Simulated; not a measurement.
Sc3InN (anti-perovskite, Pm-3m) is relaxed with DFT-PBE with PAW potentials. What lattice parameters of the conventional cell result?

a = 4.470 Å.

Is it a metal or does it have a gap at this level?

No gap at this level.

The first step of the workflow began from a Materials Project structure, measured or hypothetical; the Crystallography Open Database files this formula in space group No. 221, but the cells were not matched. Whether it is the stable phase at ambient conditions was not checked. The cell was relaxed with PBE under the symmetry of its start; its stability against distortions is not shown here. No spin polarisation was allowed. With an odd number of electrons in the cell and no spin polarisation, the count alone makes it a metal. Spin–orbit coupling is left out wherever it is not named.

Potentials: the later of the program's two PAW sets.
